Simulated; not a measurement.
Input:

Input:
```yaml
crystal:
  lattice:
    - [3.5099999276, 0.0, 0.0]
    - [-1.7549999638, 3.0397491046, 0.0]
    - [0.0, 0.0, 5.56335]
  atoms:
    - { symbol: Lu, position: [0.3333333333, 0.6666666667, 0.75] }
    - { symbol: Lu, position: [0.6666666667, 0.3333333333, 0.25] }
kpoints:
  mp_grid: { grid: [11, 11, 6] }
basis: { xc_grid: 2 }
hamiltonian:
  xc: pbesol
  pseudopotentials: { kind: paw }
scf:
  occupations: { method: gaussian, width: 0.1 }
relax:
  f_tol: 0.02
  max_steps: 150
  cell: {}
output: { eigenvalues: true }
```

Output (shortened):

```
Pseudopotential: Lu, paw, valence charge 25
Functional definition: PBEsol
Crystal: 2 atoms, lattice volume = 59.358 Å³
Basis set: ecut = 420 eV, 1141 PW (Γ), exchange–correlation on 48×48×80 points (8 copies of the dense FFT grid, shifted against one another)
Bands: 31, of which v1, the nominal top of the filled ones, is band 25 counted from 1 (24 counted from 0)
Symmetry: 24 space group operations
Space group: P63/mmc (ITA 194), of the structure as read, at distance tolerance 3.9e-5 Å
k-points: 64 of 726
SCF iter   1: F=—  HF=-29222.932339 eV  |F-HF|=—  |Δ(HF+E_count)|=         —  Δρ=1.92e-3  dr2=1.32e-3  ethr=1.77e-3  ⟨swp⟩=5.2  Hψ=8432  notcnv=0
preconditioner: auto → Kerker (q_TF=auto, 2.651 Å⁻¹)
SCF iter   2: F=—  HF=-29222.926684 eV  |F-HF|=—  |Δ(HF+E_count)|=   5.66e-3  Δρ=1.70e-3  dr2=1.34e-3  ethr=2.64e-6  ⟨swp⟩=3.5  Hψ=5846  notcnv=0  defer=1
SCF iter   3: F=—  HF=-29222.925145 eV  |F-HF|=—  |Δ(HF+E_count)|=   1.54e-3  Δρ=9.04e-4  dr2=3.35e-4  ethr=2.64e-6  ⟨swp⟩=2.8  Hψ=4487  notcnv=0  defer=2
SCF iter   4: F=—  HF=-29222.925084 eV  |F-HF|=—  |Δ(HF+E_count)|=   6.13e-5  Δρ=3.22e-4  dr2=4.10e-5  ethr=6.70e-7  ⟨swp⟩=2.2  Hψ=3778  notcnv=0  defer=3
SCF iter   5: F=—  HF=-29222.925088 eV  |F-HF|=—  |Δ(HF+E_count)|=   3.50e-6  Δρ=6.38e-5  dr2=1.92e-6  ethr=8.19e-8  ⟨swp⟩=2.0  Hψ=3416  notcnv=0  defer=3
SCF iter   6: F=—  HF=-29222.925088 eV  |F-HF|=—  |Δ(HF+E_count)|=   3.65e-7  Δρ=1.98e-5  dr2=1.52e-7  ethr=3.83e-9  ⟨swp⟩=3.7  Hψ=4910  notcnv=0  defer=3
SCF iter   7: F=—  HF=-29222.925088 eV  |F-HF|=—  |Δ(HF+E_count)|=   5.36e-7  Δρ=9.70e-6  dr2=3.68e-8  ethr=2.00e-10  ⟨swp⟩=11.3  Hψ=12726  notcnv=0
SCF iter   8: F=—  HF=-29222.925087 eV  |F-HF|=—  |Δ(HF+E_count)|=   2.09e-7  Δρ=3.10e-6  dr2=2.98e-9  ethr=7.36e-11  ⟨swp⟩=6.0  Hψ=9712  notcnv=0
SCF iter   9: F=-29222.925087 eV  HF=-29222.925087 eV  |F-HF|=3.53e-8  |Δ(HF+E_count)|=   4.78e-8  Δρ=1.12e-6  dr2=3.25e-10  ethr=5.95e-12  ⟨swp⟩=6.2  Hψ=9189  notcnv=0
SCF 1 converged in 9 iterations: F = -29222.925087 eV  dr2 = 3.25e-10
relax step   1: F+E_penalty+E_count = -29222.92508725 eV  Δ(F+E_penalty+E_count) = +0.000e0 eV  max|allowed force component| = 3.238e-17 eV/Å  Δτ_max = 0.0000 Å  P = -3.418 GPa  Ω = 59.358 Å³  (9 SCF iters, dr2 threshold 1.00e-7 eV, accepted)
Crystal: 2 atoms, lattice volume = 54.496 Å³
Basis set: ecut = 420 eV, 1085 PW (Γ), exchange–correlation on 48×48×80 points (8 copies of the dense FFT grid, shifted against one another)
iter 1 solved again at ethr=4.88e-6 eV; its pass at ethr=3.10e-3 eV (dr2=2.44e-3 eV) is discarded
SCF iter   1: F=—  HF=-29222.980815 eV  |F-HF|=—  |Δ(HF+E_count)|=         —  Δρ=3.14e-3  dr2=2.76e-3  ethr=4.88e-6  ⟨swp⟩=4.3  Hψ=17927  notcnv=0
preconditioner: auto → Kerker (q_TF=auto, 2.689 Å⁻¹)
SCF iter   2: F=—  HF=-29222.980028 eV  |F-HF|=—  |Δ(HF+E_count)|=   7.86e-4  Δρ=6.36e-4  dr2=1.50e-4  ethr=4.88e-6  ⟨swp⟩=3.0  Hψ=4519  notcnv=0
SCF iter   3: F=—  HF=-29222.979456 eV  |F-HF|=—  |Δ(HF+E_count)|=   5.72e-4  Δρ=9.69e-4  dr2=2.58e-4  ethr=3.00e-7  ⟨swp⟩=4.1  Hψ=5912  notcnv=0
SCF iter   4: F=—  HF=-29222.979386 eV  |F-HF|=—  |Δ(HF+E_count)|=   7.02e-5  Δρ=1.58e-4  dr2=1.00e-5  ethr=3.00e-7  ⟨swp⟩=2.1  Hψ=3823  notcnv=0  defer=1
SCF iter   5: F=—  HF=-29222.979395 eV  |F-HF|=—  |Δ(HF+E_count)|=   9.62e-6  Δρ=9.01e-5  dr2=1.87e-6  ethr=2.00e-8  ⟨swp⟩=3.9  Hψ=5085  notcnv=0  defer=1
SCF iter   6: F=—  HF=-29222.979396 eV  |F-HF|=—  |Δ(HF+E_count)|=   5.14e-7  Δρ=1.92e-5  dr2=1.46e-7  ethr=4.00e-10  ⟨swp⟩=9.6  Hψ=15517  notcnv=0
SCF iter   7: F=-29222.979396 eV  HF=-29222.979396 eV  |F-HF|=5.49e-9  |Δ(HF+E_count)|=   3.40e-8  Δρ=3.06e-6  dr2=5.27e-9  ethr=2.93e-10  ⟨swp⟩=6.3  Hψ=9845  notcnv=0
SCF 2 converged in 7 iterations: F = -29222.979396 eV  dr2 = 5.27e-9
relax step   2: F+E_penalty+E_count = -29222.97939596 eV  Δ(F+E_penalty+E_count) = -5.431e-2 eV  max|allowed force component| = 1.850e-17 eV/Å  Δτ_max = 0.0000 Å  P = +0.359 GPa  Ω = 54.496 Å³  energy of the carried Pulay correction = +1.243e-3 eV  (7 SCF …
Crystal: 2 atoms, lattice volume = 54.906 Å³
iter 1 solved again at ethr=1.15e-7 eV; its pass at ethr=3.10e-3 eV (dr2=5.74e-5 eV) is discarded
SCF iter   1: F=—  HF=-29222.979830 eV  |F-HF|=—  |Δ(HF+E_count)|=         —  Δρ=3.02e-4  dr2=2.89e-5  ethr=1.15e-7  ⟨swp⟩=5.7  Hψ=15127  notcnv=0
preconditioner: auto → Kerker (q_TF=auto, 2.686 Å⁻¹)
SCF iter   2: F=—  HF=-29222.979826 eV  |F-HF|=—  |Δ(HF+E_count)|=   3.35e-6  Δρ=5.41e-5  dr2=1.20e-6  ethr=5.78e-8  ⟨swp⟩=3.0  Hψ=4591  notcnv=0
SCF iter   3: F=—  HF=-29222.979821 eV  |F-HF|=—  |Δ(HF+E_count)|=   5.78e-6  Δρ=9.01e-5  dr2=2.74e-6  ethr=4.00e-10  ⟨swp⟩=11.6  Hψ=15517  notcnv=0
SCF iter   4: F=—  HF=-29222.979820 eV  |F-HF|=—  |Δ(HF+E_count)|=   8.20e-7  Δρ=1.63e-5  dr2=1.38e-7  ethr=4.00e-10  ⟨swp⟩=7.1  Hψ=13891  notcnv=0
SCF iter   5: F=-29222.979820 eV  HF=-29222.979820 eV  |F-HF|=1.59e-9  |Δ(HF+E_count)|=   8.58e-8  Δρ=6.36e-6  dr2=1.56e-8  ethr=2.77e-10  ⟨swp⟩=6.6  Hψ=10362  notcnv=0
SCF 3 converged in 5 iterations: F = -29222.979820 eV  dr2 = 1.56e-8
relax step   3: F+E_penalty+E_count = -29222.97981988 eV  Δ(F+E_penalty+E_count) = -4.239e-4 eV  max|allowed force component| = 1.318e-16 eV/Å  Δτ_max = 0.0000 Å  P = -0.027 GPa  Ω = 54.906 Å³  energy of the carried Pulay correction = +1.135e-3 eV  (5 SCF …
Crystal: 2 atoms, lattice volume = 54.876 Å³
iter 1 solved again at ethr=7.54e-10 eV; its pass at ethr=3.10e-3 eV (dr2=3.77e-7 eV) is discarded
SCF iter   1: F=—  HF=-29222.979831 eV  |F-HF|=—  |Δ(HF+E_count)|=         —  Δρ=2.44e-5  dr2=2.09e-7  ethr=7.54e-10  ⟨swp⟩=4.0  Hψ=14334  notcnv=0
preconditioner: auto → Kerker (q_TF=auto, 2.686 Å⁻¹)
SCF iter   2: F=—  HF=-29222.979833 eV  |F-HF|=—  |Δ(HF+E_count)|=   1.14e-6  Δρ=1.07e-5  dr2=4.63e-8  ethr=4.18e-10  ⟨swp⟩=3.0  Hψ=4531  notcnv=0
SCF iter   3: F=—  HF=-29222.979833 eV  |F-HF|=—  |Δ(HF+E_count)|=   3.11e-8  Δρ=9.19e-6  dr2=3.50e-8  ethr=9.26e-11  ⟨swp⟩=3.2  Hψ=4761  notcnv=0
SCF iter   4: F=-29222.979832 eV  HF=-29222.979832 eV  |F-HF|=8.88e-10  |Δ(HF+E_count)|=   2.52e-9  Δρ=2.54e-6  dr2=3.59e-9  ethr=1.34e-11  ⟨swp⟩=7.3  Hψ=13825  notcnv=0
SCF 4 converged in 4 iterations: F = -29222.979832 eV  dr2 = 3.59e-9
relax step   4: F+E_penalty+E_count = -29222.97983250 eV  Δ(F+E_penalty+E_count) = -1.262e-5 eV  max|allowed force component| = 1.388e-16 eV/Å  Δτ_max = 0.0000 Å  P = -0.001 GPa  Ω = 54.876 Å³  energy of the carried Pulay correction = +1.143e-3 eV  (4 SCF …
Crystal: 2 atoms, lattice volume = 54.876 Å³
Basis set: ecut = 420 eV, 1085 PW (Γ), exchange–correlation on 48×48×72 points (8 copies of the dense FFT grid, shifted against one another)
iter 1 solved again at ethr=1.85e-8 eV; its pass at ethr=3.10e-3 eV (dr2=9.27e-6 eV) is discarded
SCF iter   1: F=—  HF=-29222.978880 eV  |F-HF|=—  |Δ(HF+E_count)|=         —  Δρ=6.61e-5  dr2=4.30e-7  ethr=1.85e-8  ⟨swp⟩=6.5  Hψ=19234  notcnv=0
preconditioner: auto → Kerker (q_TF=auto, 2.686 Å⁻¹)
SCF iter   2: F=—  HF=-29222.978880 eV  |F-HF|=—  |Δ(HF+E_count)|=   1.83e-7  Δρ=6.40e-5  dr2=1.23e-6  ethr=8.60e-10  ⟨swp⟩=4.0  Hψ=5953  notcnv=0
SCF iter   3: F=—  HF=-29222.978880 eV  |F-HF|=—  |Δ(HF+E_count)|=   4.58e-7  Δρ=3.22e-5  dr2=2.04e-7  ethr=8.60e-10  ⟨swp⟩=3.0  Hψ=4408  notcnv=0
SCF iter   4: F=—  HF=-29222.978879 eV  |F-HF|=—  |Δ(HF+E_count)|=   4.59e-8  Δρ=5.55e-6  dr2=7.15e-9  ethr=4.09e-10  ⟨swp⟩=2.1  Hψ=3458  notcnv=0
SCF iter   5: F=—  HF=-29222.978879 eV  |F-HF|=—  |Δ(HF+E_count)|=   7.62e-9  Δρ=1.47e-6  dr2=4.36e-10  ethr=1.43e-11  ⟨swp⟩=3.3  Hψ=4750  notcnv=0
SCF iter   6: F=—  HF=-29222.978879 eV  |F-HF|=—  |Δ(HF+E_count)|=  1.27e-10  Δρ=6.27e-7  dr2=9.65e-11  ethr=1.00e-12  ⟨swp⟩=2.3  Hψ=3594  notcnv=0
SCF iter   7: F=-29222.978879 eV  HF=-29222.978879 eV  |F-HF|=1.46e-11  |Δ(HF+E_count)|=  1.46e-11  Δρ=1.29e-7  dr2=5.42e-12  ethr=1.00e-12  ⟨swp⟩=7.9  Hψ=14364  notcnv=0
SCF 5 converged in 7 iterations: F = -29222.978879 eV  dr2 = 5.42e-12
relax step   5: F+E_penalty+E_count = -29222.97887947 eV  Δ(F+E_penalty+E_count) = +9.530e-4 eV  max|allowed force component| = 1.365e-16 eV/Å  Δτ_max = 0.0000 Å  P = -0.015 GPa  Ω = 54.876 Å³  stress off target by 1.94e-2 GPa  SCF on the basis re-selected at …
basis re-selected at this cell: Δ(F+E_penalty+E_count) = +9.530e-4 eV, ΔP = -0.014 GPa vs the last step
the relaxation is at rest under the 24 symmetry operations that the run kept from its start: a minimum is not shown …
SCF converged after 7 iterations
Free energy (F): -29222.978879 eV
Harris-Foulkes:  -29222.978879 eV  (|F-HF|=1.46e-11)
Internal energy: -29222.965789 eV  (E = F + TS)
E sigma→0 (E₀):  -29222.972334 eV
Entropy (-TS):   -0.013091 eV (-6.545 meV/atom)
Fermi energy:    14.511972 eV
--- Per-component energies (eV) ---
  E_band       = 38.287830
  E_kinetic    = 839.085140
  E_local      = -13192.384296  (includes V_loc(G=0)·N_el)
  E_nonlocal   = 1164.970334
  E_hartree    = 5522.429071
  E_xc         = -432.776069
  E_vxc        = -514.755756  (∫ρ·V_xc dr)
  E_paw        = -14511.675637  (= ΣΔE_a)
  E_vpaw       = 696.514180  (= ΣTr[D̂ρ^β])
  E_aug_tail   = 0.000067  (compensation charges beyond the density's cutoff)
  E_ewald      = -8614.998734
  E_core_change = 2.384335  (= ΣΔE_core)
  E_smearing   = -0.013091  (= −TS)
  E_closure    =  0.000000  (closes the sum)
  Σ components = -29222.978879   (vs F -29222.978879, Δ=0.00e0)
  [band-id]    e_kinetic+e_local+e_nonlocal+2·e_hartree+e_vxc+e_vpaw+e_augmentation_tail = 38.287811   (vs E_band 38.287830, Δ=-1.87e-5)
--- Forces (eV/Å), atoms counted from 1 ---
  atom   1  Lu     0.00000000     0.00000000     0.00000000
  atom   2  Lu     0.00000000     0.00000000     0.00000000
  max |Σ_I F_I| component: 4.63e-18 eV/Å
--- Stress (GPa, compression-positive) ---
       -0.012337       0.000000       0.000000
        0.000000      -0.012337       0.000000
        0.000000       0.000000      -0.019420
  P = ⅓ Tr σ = -0.0147 GPa (-0.147 kbar)
--- Band table (eV; the first three rows and the last of 64) ---
  k-point 0: bands = ["-41.4794", "-41.4311", "-12.5273", "-12.0009", "-12.0009", "-11.8953", "-11.8953", "-11.8501", "8.3289", "9.6867", "9.6968", "9.7071", "9.7336", "9.7336", "9.7409", "9.7409", "9.7538", "9.7538", "9.7642", "9.7924", "9.7924", "9.8139", …
  k-point 1: bands = ["-41.4762", "-41.4343", "-12.4846", "-11.9938", "-11.9938", "-11.9024", "-11.9024", "-11.8985", "8.5507", "9.6799", "9.7016", "9.7087", "9.7203", "9.7203", "9.7427", "9.7427", "9.7599", "9.7599", "9.7625", "9.7997", "9.7997", "9.8143", …
  k-point 2: bands = ["-41.4674", "-41.4432", "-12.3662", "-12.0281", "-11.9746", "-11.9746", "-11.9218", "-11.9218", "9.1794", "9.6769", "9.6896", "9.7124", "9.7124", "9.7257", "9.7257", "9.7264", "9.7558", "9.7827", "9.7827", "9.8058", "9.8058", "9.8152", …
  k-point 63: bands = ["-41.4321", "-41.4321", "-12.3966", "-12.3966", "-12.2105", "-12.2105", "-11.9664", "-11.9664", "9.7249", "9.7249", "9.7298", "9.7298", "9.7376", "9.7376", "9.7428", "9.7428", "9.7593", "9.7593", "9.7656", "9.7656", "9.7919", "9.7919", …
--- Relaxed structure (4 steps of the walk, 4 accepted, 1 SCFs on fresh bases) ---
  F+E_penalty+E_count = -29222.97887947 eV   max|allowed force component| = 1.365e-16 eV/Å   (the final SCF, on the basis selected at the relaxed cell)
  cell:  # Å, volume = 54.8764 Å³
    - [3.441192805658117, 0.0, 0.0]
    - [-1.7205964028290586, 2.980160389020176, 0.0]
    - [0.0, 0.0, 5.351020505401104]
  atoms:
    - { symbol: Lu, position: [0.33333333333333326, 0.6666666666666665, 0.75] }
    - { symbol: Lu, position: [0.6666666666666666, 0.33333333333333326, 0.25] }
```

Cost: roughly 60 core-seconds on shared cores.

Space group P6_3/mmc (hcp (Mg type)). The cell was relaxed with PBEsol under the symmetry of its start. Scalar-relativistic: spin–orbit coupling is off unless named, which matters more the heavier the elements.

Potentials: the later of the program's two PAW sets.

The program is a plane-wave DFT code.
